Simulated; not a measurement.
Infrared lines of transverse zone-centre modes from DFT-PBEsol with PAW potentials:

```json
[
 {"ω (cm⁻¹)": "348", "relative intensity": "3.7"},
 {"ω (cm⁻¹)": "406", "relative intensity": "12"},
 {"ω (cm⁻¹)": "549", "relative intensity": "8.1"},
 {"ω (cm⁻¹)": "841", "relative intensity": "58"},
 {"ω (cm⁻¹)": "879", "relative intensity": "100"},
 {"ω (cm⁻¹)": "1010", "relative intensity": "4.3"}
]
```

**Question.** Pick the material that matches.
A) MoN, rock salt
B) Si3N4, P6_3/m (Si on 6h, N on 2d, N on 6h)
C) SiNi, Pnma (Si on 4c, Ni on 4c)
D) VN, P-43m (V on 4e, N on 4e)

**Answer.** B, Si3N4, P6_3/m (Si on 6h, N on 2d, N on 6h)

The cell was relaxed with PBEsol under the symmetry of its start.

Potentials: the earlier of the program's two PAW sets. The files were generated under PBE; for other functionals the program regenerates the frozen cores, and for LDA and PBEsol the local potential too.
